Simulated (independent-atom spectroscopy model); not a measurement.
**Angle-resolved photoemission from 1.2 nm HfN on GaAs**

Model calculation of the angle-resolved photoelectron peak ratio of a uniform film on a substrate, with effective attenuation lengths from TPP-2M inelastic mean free paths (nominal band gaps) corrected for elastic scattering by the single-scattering albedo, Dirac-Hartree-Slater cross sections, magic-angle geometry in the dipole approximation. Angles are from the surface normal. Film HfN (12.97 g/cm³) on GaAs (5.32 g/cm³), photon energy 9251.7 eV, peaks Hf 3p3/2 (film) and As 2s (substrate).

Attenuation lengths: 6.70 nm for the film peak in the film, 7.19 nm for the substrate peak in the film and 11.0 nm in the substrate.

The ratio is R = R∞·[1 − exp(−d/(L_f cos θ))]/exp(−d/(L_s cos θ)), with L_f and L_s the first two lengths and R∞ = 3.403 the ratio of the bulk signals, which holds the third.

```
emission angle (°)  film/substrate ratio
                 0                 0.660
                10                 0.671
                20                 0.706
                30                 0.771
                40                 0.882
                45                 0.965
                50                  1.07
                55                  1.22
```
